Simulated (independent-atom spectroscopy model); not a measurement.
## Electron backscattering and penetration of Gd₂SeO₂

Material: Gd₂SeO₂, density 7.935 g/cm³ (from a cell in the Crystallography Open Database). Simulated by single-scattering Monte Carlo in a thick homogeneous target (6000 tracks per energy, so values carry statistical noise): Dirac partial-wave elastic cross sections of free atoms and continuous slowing down by the Joy-Luo formula, without straggling or secondary electrons. Tracks are followed down to 3 % of the beam energy or 100 eV, whichever is larger.

Input settings:

```yaml
task: "sem"
elements: ["Gd", "Se", "O"]
counts: [2, 1, 2]
density: 7.935   # g/cm^3
beam_energy: [2, 10, 15]   # keV
tilt: 0   # deg
```

Beam tilt 0° from the normal.

```tsv
beam (keV)	backscatter coefficient	mean exit energy / beam energy	depth holding 99 % of tracks (nm)	median deposition depth (nm)	radius holding 90 % of exits (nm)
2	0.38	0.71	41	12	18
10	0.39	0.73	410	120	210
15	0.39	0.75	780	230	400
```

Run: 0.99 s of CPU time on 1 thread of Intel(R) Xeon(R) Processor @ 2.60GHz (shared host), peak memory 0.87 GiB.
